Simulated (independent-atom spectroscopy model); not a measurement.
Model calculation of the specular X-ray reflectivity by Parratt recursion with Névot-Croce roughness and Henke factors; no beam divergence or background; θ is the grazing angle of incidence, not 2θ. Photon energy 8047.8 eV (λ = 1.5406 Å).

Task: A film of In₂O₃ lies on Al₂O₃ (density 3.95 g/cm³, roughness 0.37 nm). What thickness, density and surface roughness give this curve?

```
θ (°)  log₁₀ R
  0.1    -0.02
 0.15    -0.03
  0.2    -0.05
 0.25    -0.07
  0.3    -0.12
 0.35    -0.29
  0.4    -1.02
 0.45    -1.22
  0.5    -1.40
 0.55    -2.06
  0.6    -2.01
 0.65    -1.96
  0.7    -2.35
 0.75    -2.81
  0.8    -2.54
 0.85    -2.54
  0.9    -2.96
 0.95    -3.33
    1    -3.01
 1.05    -3.00
  1.1    -3.39
 1.15    -3.81
  1.2    -3.46
 1.25    -3.39
  1.3    -3.72
 1.35    -4.24
  1.4    -3.90
 1.45    -3.75
  1.5    -4.00
 1.55    -4.60
  1.6    -4.35
 1.65    -4.10
  1.7    -4.26
 1.75    -4.85
  1.8    -4.84
 1.85    -4.47
  1.9    -4.53
 1.95    -5.03
    2    -5.36
 2.05    -4.86
```

Result: The curve was made with thickness 20.4 nm, density 6.7 g/cm³ and roughness 0.47 nm. In a fit the fringe spacing fixes the thickness, the fringe contrast, and the critical angle where the film's is the higher one, the density, and the decay at high angle the roughness. Three successive clear minima on this grid, from 1.55° to 2°, give λ/(2Δsin θ) ≈ 20 nm without a refraction correction.
